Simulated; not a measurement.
Sheets of one type (P4/mbm), plane-wave PAW PBE; HSE06 gaps on those cells.

| layer | a (Å) |
|---|---|
| Yb | 7.225 |
| V | 4.601 |
| Zr | 5.574 |
| Mg | 5.844 |
| W | 4.947 |
| Ti | 5.087 |
| La | [?] |

Problem. Complete the blanks.

Solution. 
- La, a (Å): 6.449

Caveat: open 4f shells can settle in a state that is not the lowest. Began spin-polarised and lost the moments: Yb, P4/mbm layer; V, P4/mbm layer. All cells were relaxed under the symmetry of their starts (and spin orders); stability against distortions was not tested throughout. Rows with no word on spin ran without spin polarisation. No Hubbard U is applied. Scalar-relativistic: spin–orbit coupling is off unless named, which matters more the heavier the elements. Constructed layers (a layer type filled with these elements): Yb, P4/mbm layer; V, P4/mbm layer; Zr, P4/mbm layer; Mg, P4/mbm layer; W, P4/mbm layer; Ti, P4/mbm layer; La, P4/mbm layer.

Potentials: the later of the program's two PAW sets.
